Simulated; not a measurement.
# CoIr (P-6m2): exchange couplings and spin waves by the force theorem

Computed with DFT, PBE, all-electron PAW with datasets made for the crystal, scalar-relativistic.

Command: `dft run input.yaml --threads 2 --pin off --max-ram 4096MiB --backend cpu --events-out ev --progress --plain --runs-dir out`

```yaml
crystal:
  lattice:
    - [2.6746398389, 0.0, 0.0]
    - [-1.3373199195, 2.3163060465, 0.0]
    - [0.0, 0.0, 4.102521]
  atoms:
    - { symbol: Co, position: [0.0, 0.0, 0.0], spin: 1.6 }
    - { symbol: Ir, position: [0.6666666667, 0.3333333333, 0.5], spin: 0.3 }
magnetization:
  spin_polarized: true
kpoints:
  mp_grid: { grid: [14, 14, 8] }
  band_path:
    path:
      - [0.0, 0.0, 0.0]
      - [0.5, 0.0, 0.0]
      - [0.3333333333, 0.3333333333, 0.0]
      - [0.0, 0.0, 0.0]
      - [0.0, 0.0, 0.5]
      - [0.5, 0.0, 0.5]
      - [0.3333333333, 0.3333333333, 0.5]
      - [0.0, 0.0, 0.5]
      - [0.5, 0.0, 0.5]
    npoints: 8
scf:
  occupations: { method: fermi_dirac, width: 0.05 }
  lower_state_search: "off"
hamiltonian:
  xc: pbe
  pseudopotentials: { kind: all_electron, datasets: crystal }
output:
  eigenvalues: false
  eigenstates:
    nscf_kmesh: { grid: [14, 14, 8] }
    top_band: c21
    exchange_couplings: { magnetic: [{ species: Co }] }
```

The program prints:

```
settings of this run that can trade accuracy for cost: output.eigenvalues: false. Do not mix this run's numbers with those of runs without the same settings; the input reference describes each key
hamiltonian.pseudopotentials.datasets: crystal makes datasets for this crystal and solves the spheres of its atoms anew in each pass: cutoff 360.0 eV, the density's 1440.0 eV; for an error of 0.50 meV an atom under PBE, 1.0 meV for the cell; an energy difference from a run of another recipe may be off by several times the error for the cell, under r2SCAN by more, where some 0.1 meV an atom stays a …
Engine: dft
Pseudopotentials: kind: all_electron
Pseudopotential: Co, paw, valence charge 17, recommended cutoff 360 eV (normal), crystal/all_electron/pbe/scalar/gaussian/Co, Koelling and Harmon's equation, gaussian nucleus
Pseudopotential: Ir, paw, valence charge 17, recommended cutoff 360 eV (normal), crystal/all_electron/pbe/scalar/gaussian/Ir, Koelling and Harmon's equation, gaussian nucleus
Functional definition: PBE
  parameter kappa = 0.804
  parameter beta = 0.06672455060314922
  exchange = pbe_x(kappa = kappa, mu = beta*pi^2/3)
  correlation = pbe_c(beta = beta)
Crystal: 2 atoms, lattice volume = 25.416 Å³
Basis set: ecut = 360 eV, 391 PW (Γ), exchange–correlation on 36×36×54 points (8 copies of the dense FFT grid, shifted against one another)
Bands: 22, of which v1, the nominal top of the filled ones, is band 17 counted from 1 (16 counted from 0)
Symmetry: 12 space group operations
Space group: P-6m2 (ITA 187), of the structure as read, at distance tolerance 2.9e-5 Å
Magnetic group: BNS 187.209 (UNI 1439), of the structure as read, at distance tolerance 2.9e-5 Å
k-points: 120 of 1568 (time reversal used)
Non-local potential: Co, projectors of the file, l = 0: 2, l = 1: 2, l = 2: 2
Non-local potential: Ir, projectors of the file, l = 0: 2, l = 1: 2, l = 2: 2
PAW form: soft (Blöchl's): semilocal exchange-correlation on the pseudo side does not see the compensation charge
PAW one-centre angular grid: Co, 590 points (default); XC on its mesh's 1899 points in the sphere
PAW one-centre angular grid: Ir, 590 points (default); XC on its mesh's 1803 points in the sphere
Initial density: superposition of atomic densities (chi_scale 0.1, normalization cell)
Starting moments: Σ|m| = 1.9 μB on 2 of 2 sites
Initial wavefunctions: pseudopotential atomic-orbital guess
[...]
Past the cutoff: waves up to 1.5 times it would add -0.000120 eV an atom, which no energy here includes
By the cutoff:   a pressure is off by up to 0.013 GPa (6 times that energy over an atom's volume, and 0.004 GPa: a bound that held against runs at twice the plane waves)
Past the cutoffs: a stress includes 0.0005 GPa for waves and charges beyond them
In the spheres:  the bands' charges fall short by 8.2e-7 e at most (sound up to 1e-3)
Fermi energy:    25.851607 eV
--- Per-component energies (eV) ---
  E_band       = -202.798519
  E_kinetic    = 420.185798
  E_local      = -2319.425378  (includes V_loc(G=0)·N_el)
  E_nonlocal   = -514.897135
  E_hartree    = 1281.685961
  E_xc         = -142.870317
  E_vxc        = -184.172728  (∫ρ·V_xc dr)
  E_paw        = -526237.037111  (= ΣΔE_a)
  E_vpaw       = -9884.413847  (= ΣTr[D̂ρ^β])
  E_ewald      = -5147.671671
  E_smearing   = -0.024456  (= −TS)
  E_closure    = 9716.552854  (closes the sum)
  Σ components = -522943.501454   (vs F -522943.501454, Δ=0.00e0)
  The terms above E_closure are by the made datasets' own strengths, without shells solved beside the bands.
--- Band table (eV; the first three rows and the last of 240) ---
  k-point 0 ↑: bands = ["-70.2615", "-66.8517", "-33.6008", "-33.4329", "-33.4329", "-23.6912", "-23.4266", "-23.4266", "15.6399", "19.1166", "22.3967", "22.3967", "23.1498", "23.4253", "23.4253", "23.5325", "23.5325", "25.8694", "25.8694", "26.0099", "33.6395"]
  k-point 1 ↑: bands = ["-70.2615", "-66.8517", "-33.6001", "-33.4329", "-33.4329", "-23.6931", "-23.4266", "-23.4266", "15.7888", "19.1603", "22.3211", "22.3211", "23.0887", "23.3403", "23.3403", "23.7064", "23.7064", "25.3485", "25.8739", "25.8739", "34.4968"]
  k-point 2 ↑: bands = ["-70.2614", "-66.8519", "-33.5984", "-33.4329", "-33.4329", "-23.6979", "-23.4267", "-23.4267", "16.1946", "19.2728", "22.1917", "22.1917", "22.9179", "23.1746", "23.1746", "24.0127", "24.0593", "24.0593", "25.8582", "25.8582", "36.3995"]
  k-point 119 ↓: bands = ["-68.3111", "-66.6269", "-31.7491", "-31.6166", "-31.5977", "-23.7836", "-23.6787", "-23.3460", "20.5849", "21.3536", "21.4475", "22.1160", "22.3709", "24.0940", "24.8719", "25.3251", "26.5079", "26.7336", "30.6642", "33.0493", "33.5575"]
settings of this run that can trade accuracy for cost: output.eigenvalues: false. Do not mix this run's numbers with those of runs without the same settings; the input reference describes each key
```

exchange_couplings.tsv:

```
# site	partner	cell_1	cell_2	cell_3	displacement_x_ang	displacement_y_ang	displacement_z_ang	distance_ang	coupling_mev
# format = dft-exchange-couplings/3
# nscf_kmesh_grid = 14 14 8
# n_bands = 38
# mesh_fermi_ev = 25.852
# occupation_method = fermi_dirac
# smearing_width_ev = 0.05
# xc_rung = gga
# a1_ang = 2.6746 2.8867e-11 0
# a2_ang = -1.3373 2.3163 0
# a3_ang = 0 0 4.1025
# atom = 0 Co magnetic -2.7756e-17 0 0 1.7018 1.531 0.032327 -
# atom = 1 Ir relaxed 0.66667 0.33333 0.5 0.11586 0.037603 0.00026761 -
# moments = constrained
# kernel_scale = 0.99383
# constrained_moments_mub = 1.628
# turning_moments_mub = 1.8176
# field_residual = 0.014685
# moved_by_upper_bands = 0.0032497
# mean_field_moved_by_upper_bands = 0.0029396
# mean_field_temperature_k = 876.69
# mean_field_q_frac = 0 0 0.375
# no_ordering_temperature = state_not_lowest
# no_stiffness = state_not_lowest
# whole_within_ang = 16.41
0	0	-1	-1	0	-1.3373	-2.3163	0	2.6746	16.103
0	0	-1	0	0	-2.6746	-2.8867e-11	0	2.6746	16.103
0	0	0	-1	0	1.3373	-2.3163	0	2.6746	16.103
0	0	0	1	0	-1.3373	2.3163	0	2.6746	16.103
0	0	1	0	0	2.6746	2.8867e-11	0	2.6746	16.103
0	0	1	1	0	1.3373	2.3163	0	2.6746	16.103
0	0	0	0	-1	0	0	-4.1025	4.1025	-0.41747
0	0	0	0	1	0	0	4.1025	4.1025	-0.41747
0	0	-2	-1	0	-4.012	-2.3163	0	4.6326	0.68192
0	0	-1	-2	0	4.9994e-11	-4.6326	0	4.6326	0.68192
0	0	-1	1	0	-4.012	2.3163	0	4.6326	0.68192
0	0	1	-1	0	4.012	-2.3163	0	4.6326	0.68192
0	0	1	2	0	-5e-11	4.6326	0	4.6326	0.68192
0	0	2	1	0	4.012	2.3163	0	4.6326	0.68192
0	0	-1	-1	-1	-1.3373	-2.3163	-4.1025	4.8974	-2.7831
0	0	-1	-1	1	-1.3373	-2.3163	4.1025	4.8974	-2.7831
0	0	-1	0	-1	-2.6746	-2.8867e-11	-4.1025	4.8974	-2.7831
0	0	-1	0	1	-2.6746	-2.8867e-11	4.1025	4.8974	-2.7831
0	0	0	-1	-1	1.3373	-2.3163	-4.1025	4.8974	-2.7831
0	0	0	-1	1	1.3373	-2.3163	4.1025	4.8974	-2.7831
[...]
```

magnon_bands.tsv:

```
# distance_inv_ang	q_1	q_2	q_3	is_on_mesh	least_cost_mev	mode	energy_mev	sense
# format = dft-magnon-bands/1
# nscf_kmesh_grid = 14 14 8
# whole_turn_by_bands_mev = 16.297
# magnetic_atoms = 0
# least_rotation_mev = -49.443
# least_rotation_q_frac = 0 0 0.375
# least_rotation_pattern = 1 0
0	0	0	0	1	0	1	0	1
0.16954	0.0625	0	0	0	4.6324	1	10.194	1
0.33907	0.125	0	0	0	14.773	1	32.511	1
0.50861	0.1875	0	0	0	29.534	1	64.995	1
0.67815	0.25	0	0	0	47.337	1	104.17	1
0.84768	0.3125	0	0	0	66.712	1	146.81	1
1.0172	0.375	0	0	0	84.528	1	186.02	1
1.1868	0.4375	0	0	0	94.102	1	207.09	1
1.3563	0.5	0	0	1	98.256	1	216.23	1
1.4542	0.47917	0.041667	0	0	97.276	1	214.07	1
1.5521	0.45833	0.083333	0	0	93.886	1	206.61	1
1.6499	0.4375	0.125	0	0	88.729	1	195.26	1
1.7478	0.41667	0.16667	0	0	84.045	1	184.95	1
1.8457	0.39583	0.20833	0	0	80.114	1	176.3	1
1.9436	0.375	0.25	0	0	75.405	1	165.94	1
2.0415	0.35417	0.29167	0	0	70.744	1	155.68	1
2.1394	0.33333	0.33333	0	0	68.869	1	151.56	1
2.3351	0.29167	0.29167	0	0	73.46	1	161.66	1
2.5309	0.25	0.25	0	0	76.889	1	169.21	1
2.7266	0.20833	0.20833	0	0	70.865	1	155.95	1
2.9224	0.16667	0.16667	0	0	52.992	1	116.62	1
3.1182	0.125	0.125	0	0	33.706	1	74.176	1
3.3139	0.083333	0.083333	0	0	18.764	1	41.293	1
3.5097	0.041667	0.041667	0	0	5.9436	1	13.08	1
3.7055	0	0	0	1	0	1	0	1
3.8012	0	0	0.0625	0	-2.9184	1	-6.4225	1
3.8969	0	0	0.125	1	-11.015	1	-24.239	1
3.9926	0	0	0.1875	0	-22.644	1	-49.832	1
4.0884	0	0	0.25	1	-35.248	1	-77.568	1
4.1841	0	0	0.3125	0	-45.164	1	-99.39	1
4.2798	0	0	0.375	1	-49.443	1	-108.81	1
4.3755	0	0	0.4375	0	-48.969	1	-107.76	1
4.4712	0	0	0.5	1	-47.98	1	-105.59	1
4.6408	0.0625	0	0.5	0	-40.847	1	-89.89	1
4.8103	0.125	0	0.5	0	-26.942	1	-59.291	1
4.9798	0.1875	0	0.5	0	-8.5241	1	-18.759	1
5.1494	0.25	0	0.5	0	17.673	1	38.892	1
[...]
```

In the table E = −Σ J e_i·e_j over ordered pairs, so positive J favours parallel moments; the file's long notes are left out. The flag state_not_lowest says that some rotation lowers the energy by these couplings, so the mean-field temperature in the header isn't an ordering temperature of this state, and negative spin-wave energies mark the unstable rotations. Convergence in k wasn't tested.

Site moments (μB): Co1 1.60, Ir2 0.27. Cell moment 1.81 μB.

The magnetic group in the log treats spin as a scalar label, without spin–orbit coupling.

The runs typed with the search for lower states off end where their start leads. Spin–orbit coupling is left out although heavy atoms are present. The program couldn't verify every level among the many empty bands that the force theorem sums over.

It took 3.1 min on 2 threads of Arm Neoverse V2 (shared host), peak memory 1.1 GiB.
